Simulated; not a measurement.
GdRh (CsCl type, Pm-3m) at seven volumes, r²SCAN in a plane-wave PAW code, scaled uniformly. One row is withheld.

```json
[
 {"V (Å³/atom)": "18.645", "P (GPa)": "12.49"},
 {"V (Å³/atom)": "19.260", "P (GPa)": "7.64"},
 {"V (Å³/atom)": "19.874", "P (GPa)": "?"},
 {"V (Å³/atom)": "20.489", "P (GPa)": "0.00"},
 {"V (Å³/atom)": "21.104", "P (GPa)": "-2.97"},
 {"V (Å³/atom)": "21.718", "P (GPa)": "-5.49"},
 {"V (Å³/atom)": "22.333", "P (GPa)": "-7.63"}
]
```

Fit the shown pressures and predict the withheld one.

P = (3/2)B₀(x^(7/2) − x^(5/2))[1 + (3/4)(B′ − 4)(x − 1)] with x = (V₀/V)^(2/3). Least squares on the six rows gives V₀ = 20.490 Å³/atom, B₀ = 107 GPa, B′ = 4.45. At V = 19.874, x = 1.0206 and P = 3.50 GPa. The run itself gave 3.51 GPa.

The workflow started from an entry of the Crystallography Open Database (COD). Its standing as an ambient phase is unchecked. The r²SCAN relaxation kept the symmetry of its start; whether a distortion lowers the energy is not shown. Magnetic state: ferromagnetic, the only order run, not a proven ground state. The 4f shell is in the valence, and the state reached may lie above the lowest one. Other orbital occupations within this spin state were not tried. No Hubbard U is applied. Spin–orbit coupling is left out wherever it is not named.

Potentials: the later of the program's two PAW sets.
